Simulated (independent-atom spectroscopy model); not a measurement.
## Hg₂Sb₂O₇: photoelectron survey

Material: Hg₂Sb₂O₇, density 8.92 g/cm³ (from a DFT-relaxed cell). Simulated without chemical shifts from Dirac-Slater cross sections, dipole angular factors and TPP-2M paths; analyser transmission is flat. The TPP-2M gap parameter is set to 0, which shortens the paths if the solid is an insulator. Listed are full shells bound by more than 14 eV, with kinetic energy above 150 eV and area above 1 % of the strongest (a doublet is listed only if both partners pass the cuts on binding and kinetic energy, and then whole if its stronger partner passes 1 %); Auger lines and the 2s levels of N, O and F are left out, and shallow levels are bands in real solids.

Input settings:

```yaml
task: "xps"
elements: ["Hg", "Sb", "O"]
counts: [2, 2, 7]
density: 8.92   # g/cm^3
photon_energy: 1486.7   # eV
source_analyser_angle: 54.7   # deg
valence_electrons: 76
tpp_gap_parameter: 0.0   # eV
```

Conditions: photon energy 1486.7 eV, 54.7° between source and analyser.

```
binding energy (eV)  assignment  relative intensity
               32.1    Sb 4d5/2                15.7
               33.3    Sb 4d3/2                10.9
               64.5    Hg 5p3/2                 9.8
               83.1    Hg 5p1/2                 4.0
               95.6       Sb 4p                23.6
               99.9    Hg 4f7/2                86.2
              104.0    Hg 4f5/2                67.6
              127.0       Hg 5s                 4.0
              153.2       Sb 4s                 6.8
              358.8    Hg 4d5/2                85.9
              378.2    Hg 4d3/2                58.0
              528.2    Sb 3d5/2               100.0
              532.0        O 1s                63.2
              537.5    Sb 3d3/2                68.7
              576.6    Hg 4p3/2                36.8
              680.2    Hg 4p1/2                11.9
              766.4    Sb 3p3/2                50.1
              802.2       Hg 4s                 9.7
              812.7    Sb 3p1/2                23.2
              940.0       Sb 3s                14.3
```

Question: How do the shares of the listed intensity compare with the atomic fractions?

Answer: Hg: 49.8 % of the intensity, 18.2 % of the atoms; Sb: 41.7 % of the intensity, 18.2 % of the atoms; O: 8.4 % of the intensity, 63.6 % of the atoms. Subshell cross sections and mean free paths differ from peak to peak.
